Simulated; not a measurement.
**Data sheet: GaCo (DFT)**

GaCo:
```yaml
crystal:
  lattice:
    - [2.88146, 0.00000, 0.00000]
    - [0.00000, 2.88146, 0.00000]
    - [0.00000, 0.00000, 2.88146]
  atoms:
    - { symbol: Ga, position: [0.50000, 0.50000, 0.50000] }
    - { symbol: Co, position: [0.00000, 0.00000, 0.00000] }
```

Space group Pm-3m (No. 221), CsCl type; conventional cell a = 2.881 Å, b = 2.881 Å, c = 2.881 Å, α = 90.00°, β = 90.00°, γ = 90.00°.

Method: plane-wave PAW PBE. The cell and atoms are relaxed at this level. Other levels are named where they apply.

**Cell and energy**

- Volume per atom: 11.96 Å³
- Density: 8.93 g/cm³
- Formation energy from the elements (no fitted shifts): -0.26 eV/atom

**Electronic structure**

- Electronic character = metallic (no gap)
- Density of states at the Fermi level = 0.50 states/eV per atom (mean over ±0.08 eV)
- Gap with spin–orbit coupling = none (metallic)

**Magnetism**

Magnetic order: non-magnetic (starting moments vanished)

**Mechanics**

Bulk modulus (Birch–Murnaghan fit): 176 GPa
Pressure derivative B′: 4.7

The PBE relaxation kept the symmetry of its start. The workflow began spin-polarised and lost its moments. The cell computed holds one magnetic atom, so no antiferromagnetic order was within reach. The references are the lowest solids computed at this level, not always the standard phases. Scalar-relativistic: spin–orbit coupling is off unless named, which matters more the heavier the elements.

Potentials: the later of the program's two PAW sets.
